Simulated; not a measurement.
ZnSnP2:
Space group I-42d (No. 122); a = b = 5.702 Å, c = 11.436 Å, α = β = γ = 90.00°

```csv
atom,site,symmetry,x,y,z
Zn,4a,-4..,0.0000,0.0000,0.0000
Sn,4b,-4..,0.0000,0.0000,0.5000
P,8d,.2.,0.2278,0.2500,0.1250
```
(The calculation used a cell of 8 atoms; values per cell refer to that cell.)

Relaxed at zero pressure with DFT-PBE with PAW potentials.

Problem. The volume is lowered by 9 % and shape and atoms relax at that volume. What pressure results, and how do the axes share the change?

Solution. 7.6 GPa; a -3.1 %, b -3.1 %, c -3.0 %; the energy rises by 45 meV/atom.

Problem. The gap sampled on the k-mesh is 0.68 eV before. And after?

Solution. 1.14 eV.

Problem. Give the new structure.

Solution. 
Space group I-42d (No. 122); a = 5.523 Å, b = 5.523 Å, c = 11.093 Å, α = 90.00°, β = 90.00°, γ = 90.00°

```
atom  site  symmetry       x       y       z
----  ----  --------  ------  ------  ------
Zn      4a      -4..  0.0000  0.0000  0.0000
Sn      4b      -4..  0.0000  0.0000  0.5000
P       8d       .2.  0.2242  0.2500  0.1250
```

The phase is kept; no other phase was compared at this pressure.

The cell was relaxed with PBE under the symmetry of its start. Spin–orbit coupling is left out wherever it is not named.

Potentials: the later of the program's two PAW sets.
